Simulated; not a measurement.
Polymorphs of GaN, each relaxed with plane-wave PAW PBE:

A: P4_2/mnm, a = 5.535 Å, b = 5.535 Å, c = 3.214 Å, α = 90.00°, β = 90.00°, γ = 90.00°

B: rock salt (Fm-3m), a = 4.268 Å, b = 4.268 Å, c = 4.268 Å, α = 90.00°, β = 90.00°, γ = 90.00°

C: wurtzite (P6_3mc), a = b = 3.218 Å, c = 5.243 Å, α = β = 90.00°, γ = 120.00°

D: P6_222, a = b = 3.1636 Å, c = 7.4390 Å, α = β = 90.00°, γ = 120.00°

E: Pm-3n, a = 5.5713 Å, b = 5.5713 Å, c = 5.5713 Å, α = 90.00°, β = 90.00°, γ = 90.00°

Task: Put the candidates in order of energy per atom at 0 K, lowest first, for PBE.

Result: C (+0 meV/atom), A (+47 meV/atom), E (+131 meV/atom), D (+373 meV/atom), B (+477 meV/atom)

Task: Give each one's gap.

Result: A 1.73 eV; B 0.41 eV; C 1.71 eV; D 1.20 eV; E 1.50 eV.

Typed or built starts, not in the databases checked: A; D; E. Not the usual ambient phase: A; B; D; E. All cells were relaxed under the symmetry of their starts (and spin orders); stability against distortions was not tested throughout. Spin–orbit coupling is left out wherever it is not named.

Energies hold the estimated change up to a 700 eV cutoff; steps of a few meV lie near the error of the meshes.

Potentials: the later of the program's two PAW sets.
